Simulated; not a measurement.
## Memo: How much energy warms a nanoscale cell?

The energy that a pulse needs to warm a small volume, and the thermal time constant, scale with heat capacity per volume. The reference row is α-quartz SiO2. A cube of 20 nm edge is warmed by 100 K from 300 K, with the heat capacity held at its 300 K value. All rows have a gap.

Where the numbers come from: C_V, highest phonon, zero-point energy, vibrational entropy: LDA, harmonic phonons over the whole zone; volume per atom: LDA, relaxed cell.

Runs started from generated or typed cells of the structure named: AlP; GaAs; GaP; BAs; BP. Spin–orbit coupling is left out unless named.

Definitions used: share of the Dulong–Petit value = C_V/24.94; C per volume = C_V/(0.6022 V); energy = C per volume × edge³ × ΔT, with 1 nm³ = 10⁻²¹ cm³.

AlP (zinc blende) has C_V 20.5 J/(K·mol of atoms), volume per atom 20.05 Å³/atom, highest phonon 494 cm⁻¹, zero-point energy 56 meV/atom, vibrational entropy 21.2 J/(K·mol of atoms). That gives share of 3R: 100 × 20.5/24.94 = 82 %; heat capacity per volume: 20.5/(0.6022 × 20.05) = 1.698 J/(K·cm³); energy: 1.698 × 20³ × 100 × 10⁻⁶ = 1.4 fJ.

α-quartz SiO2, the reference, has C_V 14.9 J/(K·mol of atoms), volume per atom 12.23 Å³/atom, highest phonon 1233 cm⁻¹, zero-point energy 104 meV/atom, vibrational entropy 14.3 J/(K·mol of atoms). That gives share of 3R: 100 × 14.9/24.94 = 60 %; heat capacity per volume: 14.9/(0.6022 × 12.23) = 2.023 J/(K·cm³); energy: 2.023 × 20³ × 100 × 10⁻⁶ = 1.6 fJ.

GaAs (zinc blende) has C_V 23.2 J/(K·mol of atoms), volume per atom 21.98 Å³/atom, highest phonon 286 cm⁻¹, zero-point energy 34 meV/atom, vibrational entropy 32.7 J/(K·mol of atoms). By the same steps, share of 3R 93 %, heat capacity per volume 1.753 J/(K·cm³), energy 1.4 fJ.

GaP (zinc blende) has C_V 21.7 J/(K·mol of atoms), volume per atom 19.59 Å³/atom, highest phonon 396 cm⁻¹, zero-point energy 47 meV/atom, vibrational entropy 26.0 J/(K·mol of atoms). By the same steps, share of 3R 87 %, heat capacity per volume 1.839 J/(K·cm³), energy 1.5 fJ.

BAs (zinc blende) has C_V 17.0 J/(K·mol of atoms), volume per atom 13.25 Å³/atom, highest phonon 740 cm⁻¹, zero-point energy 82 meV/atom, vibrational entropy 15.6 J/(K·mol of atoms). By the same steps, share of 3R 68 %, heat capacity per volume 2.131 J/(K·cm³), energy 1.7 fJ.

BP (zinc blende) has C_V 14.5 J/(K·mol of atoms), volume per atom 11.32 Å³/atom, highest phonon 828 cm⁻¹, zero-point energy 103 meV/atom, vibrational entropy 9.9 J/(K·mol of atoms). By the same steps, share of 3R 58 %, heat capacity per volume 2.127 J/(K·cm³), energy 1.7 fJ.

By heat capacity per volume (lowest first): AlP (1.698 ± 0.091) ≈ GaAs (1.753 ± 0.094) ≈ GaP (1.839 ± 0.099), α-quartz SiO2 (2.023 ± 0.11) ≈ BP (2.127 ± 0.11) ≈ BAs (2.131 ± 0.11). The ± follows from allowances picked for this note (C_V 2 %, volume per atom 4 %, 3 % for the model), carried to first order and added in quadrature; ≈ joins neighbours closer than their two ± added in quadrature. On this figure 3 of 5 candidates do clearly better than the reference.

Decision: AlP, GaAs cannot be told apart by heat capacity per volume and share first place. This holds for the figure and assumptions above, and the caveats below decide whether it survives in a device.

Constant-volume harmonic values; C_P is higher, by little in stiff crystals and by several percent in soft ones. Where several phases of a formula are at hand, those over 0.1 eV/atom above the lowest were not drawn (by r²SCAN where it compared them, else by the largest value; a layered or molecular lowest phase counts only with a dispersion term); other phases could lie lower still. The rows are a sample and no shortlist: familiar crystals first, some related and some not, whatever their agreement with measurement; tables with many equal figures were not kept. Limits of the draw: crystals with a gap; no unfamiliar magnets, and cubic perovskites only if shown or known to be stable. As a rule kept out of such tables: 4f compounds, open-shell compounds run without a Hubbard term, cells found unstable in the tests at hand, cells close to a higher symmetry, and runs set to a pressure or over 12 % in volume from the crystal's fullest run.
